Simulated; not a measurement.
**La₂Ir and its competing phases**

Method: DFT PBE, scalar-relativistic, plane waves, PAW. Settings: cutoff 420 eV, Γ-centred meshes spaced at most about 0.3 Å⁻¹, and about 0.25 Å⁻¹ or finer for metals (2π included), Gaussian smearing. No spin polarisation.

Energies over the elements count from the elements' standard structures at the same level, with no fitted energy shifts.

Temperature and zero-point effects are left out. Spin–orbit coupling, which can matter for Ir, is left out.

The competitors are the elements and 7 reference phases of this chemical system (from databases or known types: La3Ir, La3Ir2, La5Ir2, La5Ir3, La7Ir3, LaIr2, LaIr5), relaxed at the same level; other known phases may be missing.

The candidate was reached from: random cell.

```cif
data_structure
_symmetry_space_group_name_H-M 'P6/mmm'
_symmetry_Int_Tables_number 191
_cell_length_a 5.2998
_cell_length_b 5.2998
_cell_length_c 3.0640
_cell_angle_alpha 90.000
_cell_angle_beta 90.000
_cell_angle_gamma 120.000
_cell_volume 74.53
loop_
_atom_site_label
_atom_site_type_symbol
_atom_site_symmetry_multiplicity
_atom_site_Wyckoff_symbol
_atom_site_fract_x
_atom_site_fract_y
_atom_site_fract_z
_atom_site_occupancy
La1 La 2 c 0.66667 0.33333 0.00000 1
Ir1 Ir 1 a 0.00000 0.00000 0.00000 1
```

Question: Is it stable, and against what?

Answer: Not stable. Its formation energy is 0.249 eV/atom. The lowest competing mixture at this composition is this:

```
 phase       space group             source  share of atoms  ΔE_f (eV/atom)
La5Ir3  P4/ncc (No. 130)  Materials Project          0.4444          -0.648
La7Ir3  P6_3mc (No. 186)  Materials Project          0.5556          -0.569
```

The mixture lies at -0.604 eV/atom, and the candidate lies 0.85 eV/atom above it. The candidate matches no cell in the subsets of the Crystallography Open Database and the Materials Project at hand. A phase this far over the hull is unlikely to be made.
